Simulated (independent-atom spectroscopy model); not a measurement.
## X-ray reflectivity of Ga₂O₃ / SnO₂ / Fe / GaAs

Model calculation of the specular X-ray reflectivity by Parratt recursion with Névot-Croce roughness and Henke factors; no beam divergence or background; θ is the grazing angle of incidence, not 2θ. Photon energy 6930.3 eV; layers from the top.

| layer | density (g/cm³) | thickness (nm) | roughness of its top (nm) |
| --- | --- | --- | --- |
| Ga₂O₃ | 5.48 | 4.34 | 0.76 |
| SnO₂ | 6.89 | 15.9 | 0.33 |
| Fe | 6.81 | 32.5 | 0.41 |
| GaAs | 5.32 | substrate | 0.43 |

(θ (°), log₁₀ R): (0.070, -0.01), (0.090, -0.01), (0.110, -0.01), (0.130, -0.01), (0.150, -0.01), (0.170, -0.02), (0.190, -0.02), (0.210, -0.02), (0.230, -0.03), (0.250, -0.03), (0.270, -0.04), (0.290, -0.04), (0.310, -0.05), (0.330, -0.07), (0.350, -0.09), (0.370, -0.12), (0.390, -0.19), (0.410, -0.35), (0.430, -0.48), (0.450, -0.76), (0.470, -0.92), (0.490, -1.32), (0.510, -1.49), (0.530, -1.48), (0.550, -1.72), (0.570, -1.78), (0.590, -1.72), (0.610, -1.91), (0.630, -2.32), (0.650, -2.43), (0.670, -2.43), (0.690, -2.77), (0.710, -3.03), (0.730, -2.64), (0.750, -2.55), (0.770, -2.76), (0.790, -3.00), (0.810, -2.87), (0.830, -2.84), (0.850, -3.15), (0.870, -3.65), (0.890, -3.27), (0.910, -3.04), (0.930, -3.13), (0.950, -3.27), (0.970, -3.10), (0.990, -2.93), (1.010, -2.97), (1.030, -3.20), (1.050, -3.42)

The reflectivity stays below one half from 0.41° on. Away from its ends the grid shows 5 minima deeper than 0.02 in log₁₀ R, and log₁₀ R is -3.4 at 1.05°.
